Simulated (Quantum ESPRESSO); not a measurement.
# Cs2HfF6 (changed cell): field gradients at the nuclei

```
CELL_PARAMETERS angstrom
      6.36074     0.00000     0.00000
     -3.18037     5.50856     0.00000
      0.00000     0.00000     4.97032
ATOMIC_POSITIONS crystal
  Cs 0.33333 0.66667 0.69548
  Cs 0.66667 0.33333 0.30452
  Hf 0.00000 0.00000 0.00000
  F  0.85092 0.14908 0.78519
  F  0.14908 0.85092 0.21481
  F  0.85092 0.70185 0.78519
  F  0.14908 0.29815 0.21481
  F  0.29815 0.14908 0.78519
  F  0.70185 0.85092 0.21481
```
The cell was made here from a computed Materials Project entry: F4 and its equivalents moved by 0.04 Å along (0.48, -0.27, 0.84), space group kept. The parent is Cs2HfF6 in P-3m1; whether this form has been observed was not checked. Stability against distortions was not tested. The run has no spin polarisation.

Convention: |Vzz| is the largest principal value, η_Q = (Vxx − Vyy)/Vzz, |C_Q| = |eQVzz/h|. Cores are frozen. Against all-electron runs on small test molecules, this scheme's |Vzz| missed by −6 to +4 % (−29 % in KF) on F. Cs, Hf had no test against all-electron runs. Spin–orbit coupling is left out, a limit on Cs, Hf.

Quadrupole moments taken as inputs (sizes, barn, from the tables of PySCF and pymatgen): ¹³³Cs 0.00343, ¹⁷⁷Hf 3.37.

Task: What do the calculations give at each independent site (field gradients by a PBE PAW density (pw.x of a modified build of Quantum ESPRESSO, JTH datasets) with the all-electron reconstruction of Petrilli and co-workers, 22.5 Ha, k-mesh 4×4×5 through Γ)?

Result: 
| site | site symmetry | Vzz (a.u.) | η_Q | ∣C_Q∣ (MHz) |
|---|---|---|---|---|
| Cs (atoms 1, 2) | 3m | -0.059 | 0.00 | 0.048 (¹³³Cs) |
| Hf (atom 3) | -3m | 1.285 | 0.00 | 1020 (¹⁷⁷Hf) |
| F (atoms 4, 5, 6, 7, 8, 9) | m | 0.183 | 0.36 | – |
